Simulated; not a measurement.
Starting cell, SnSe (rock salt):

```yaml
crystal:
  lattice:
    - [0.00000, 3.03044, 3.03044]
    - [3.03044, 0.00000, 3.03044]
    - [3.03044, 3.03044, 0.00000]
  atoms:
    - { symbol: Sn, position: [0.50000, 0.50000, 0.50000] }
    - { symbol: Se, position: [0.00000, 0.00000, 0.00000] }
```

The atoms are displaced by Q × the pattern below (from a DFPT mode at Γ, largest move 1; Q in Å), at fixed cell. It is one choice among 3 degenerate patterns.

```csv
atom,x,y,z
Sn1,0.000,0.000,0.665
Se2,0.000,0.000,-1.000
```

These are PBE (plane waves to 420 eV, PAW, scalar-relativistic) values and carry that method's errors. k mesh 9×9×9 (Γ-centred), Fermi-Dirac smearing 0.05 eV. Energies are smeared free energies. Stress and pressure are positive under compression. With partly filled bands, energies and forces of such displacements shift with the k mesh and the smearing. At this level the bands of SnSe touch or barely overlap. SnSe was relaxed with its symmetry unable to fall. The relaxation of SnSe began in P3_121 and ended in this group. This is one of several known forms of SnSe; the measured ambient cells at hand have space group No. 62. The zero of ΔE is the undisplaced structure.

**Question.** Estimate the ΔE (meV/cell) and P (GPa) for Q (Å) = -0.092, -0.073, -0.018, 0.055, 0.073.

**Answer.** 
```tsv
Q (Å)	ΔE (meV/cell)	P (GPa)
-0.092	0.1	0.3
-0.073	-0.4	0.2
-0.018	-0.1	0.0
0.055	-0.4	0.1
0.073	-0.4	0.2
```

(For displaced atoms, the force is minus the slope of the energy, and its curvature is a force constant, which sets phonon frequencies.)
